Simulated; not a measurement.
Given:

GdCu₅:
```
GdCu5
1.0
    5.02221     0.00000     0.00000
   -2.51111     4.34936     0.00000
    0.00000     0.00000     4.03262
Cu Gd
5 1
Direct
  0.50000   0.00000   0.50000
  0.50000   0.50000   0.50000
  0.00000   0.50000   0.50000
  0.33333   0.66667   0.00000
  0.66667   0.33333   0.00000
  0.00000   0.00000   0.00000
```
The run is spin-polarised, in the one order tried: ferromagnetic.

This is the r²SCAN-relaxed structure.

**Question.** All from r²SCAN in a plane-wave PAW code, unless another level is named. Give the Bader charges.

**Answer.** Cu -0.34 to -0.30, Gd +1.58 e.

Space group P6/mmm. The workflow started from an entry of the Crystallography Open Database (COD). Whether it is the stable phase at ambient conditions was not checked. The cell was relaxed with r²SCAN under the symmetry of its start; whether a distortion lowers the energy is not shown. Magnetic state: ferromagnetic, the only order run, not a proven ground state. The 4f shell is in the valence, and the state reached may lie above the lowest one. Other orbital occupations within this spin state were not tried. No Hubbard U is applied. Scalar-relativistic: spin–orbit coupling is off unless named, which matters more the heavier the elements.

Potentials: the later of the program's two PAW sets.
